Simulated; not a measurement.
A: As2Se3 (space group C2/m), a = 13.3309 Å, b = 3.7346 Å, c = 9.2683 Å, α = 90.00°, β = 95.49°, γ = 90.00°
B: W$_{5}$Si$_{3}$ (space group I4/mcm), a = 9.596 Å, b = 9.596 Å, c = 4.930 Å, α = 90.00°, β = 90.00°, γ = 90.00°
C: Si (space group Cmcm), a = 3.8250 Å, b = 10.6946 Å, c = 12.6526 Å, α = 90.00°, β = 90.00°, γ = 90.00°

Scan: energy against volume (even scaling of the relaxed cell, symmetry kept). One method and one kind of scan serve all of them; meshes and ranges differ. All were relaxed with their symmetry unable to fall. Spin-orbit coupling is left out. This is one of several known forms of As2Se3; the measured ambient cells at hand have space group No. 14. This structure of Si comes from the Materials Project and wasn't matched to a measured cell, so whether it has been observed is unchecked; the measured ambient cells at hand have space group No. 227. This structure of W5Si3 comes from the Materials Project and wasn't matched to a measured cell, so whether it has been observed is unchecked. W5Si3 is run without spin polarisation. At some points atoms come closer than 0.75 of their covalent radii's sum; values there are unchecked.

Problem. Put the candidates in order of bulk modulus at fixed cell shape (fitted), highest first, for PBEsol (plane waves to 420 eV, PAW, scalar-relativistic).

Solution. B (285 GPa), C (81.8 GPa), A (32.8 GPa)

(A scan under strain: stresses follow from slopes of the energy per volume, elastic moduli from its curvatures.)
